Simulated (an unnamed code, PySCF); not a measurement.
## Data sheet of CH4N2S (SMILES NC(N)=S)

**Molecular properties.** Highest occupied level: -7.46 eV (CAM-B3LYP/def2-TZVPD, PySCF) [1]. Highest occupied level: -4.94 eV (PBE/def2-TZVPD, PySCF) [2]. Highest occupied level: -4.97 eV (PBE/def2-TZVPD, PySCF) [1]. Highest occupied level: -8.46 eV (ωB97X/def2-TZVPD, PySCF) [2]. Orbital gap: 7.87 eV (CAM-B3LYP/def2-TZVPD, PySCF) [1]. Orbital gap: 3.61 eV (PBE/def2-TZVPD, PySCF) [2]. Orbital gap: 3.54 eV (PBE/def2-TZVPD, PySCF) [1]. Orbital gap: 10.02 eV (ωB97X/def2-TZVPD, PySCF) [2]. Atomisation energy: 698.8 kcal/mol (CCSD(T)/CBS(cc-pV(T+d)Z,cc-pV(Q+d)Z) + [CCSDT(Q) - CCSD(T)]/cc-pV(D+d)Z + core + X2C, the unnamed code) [3].

[1] gas phase, geometry PBE-D3(BJ)/def2-SVP. [2] gas phase, geometry B3LYP-D3(BJ)/def2-SVP. [3] electronic, to ground-state atoms. No spin-orbit coupling.

Each value carries the errors of the level beside it; levels differ from row to row.
